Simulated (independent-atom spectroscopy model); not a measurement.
**Microprobe k-ratios of SmCd**

Material: SmCd, density 8.137 g/cm³ (from a cell in the Crystallography Open Database). Simulated microprobe data: single-scattering Monte Carlo (8000 tracks, Dirac elastic cross sections, Joy-Luo stopping), k-ratios against notional pure-element standards, absorption on the way out, no fluorescence or Coster-Kronig feeding. H to Be give no line.

Beam 25 keV at normal incidence, take-off angle 40°.

| line | mass share (%) | k-ratio | k / mass fraction | escaping fraction | mean depth (nm) |
| --- | --- | --- | --- | --- | --- |
| Sm Lα | 57.2 | 0.517 | 0.90 | 0.82 | 440 |
| Cd Lα | 42.8 | 0.366 | 0.86 | 0.64 | 490 |

Run: 0.87 s of CPU time on 1 thread of Intel(R) Xeon(R) Processor @ 2.60GHz (shared host), peak memory 0.87 GiB. The time includes the standards where they had not yet been cached.
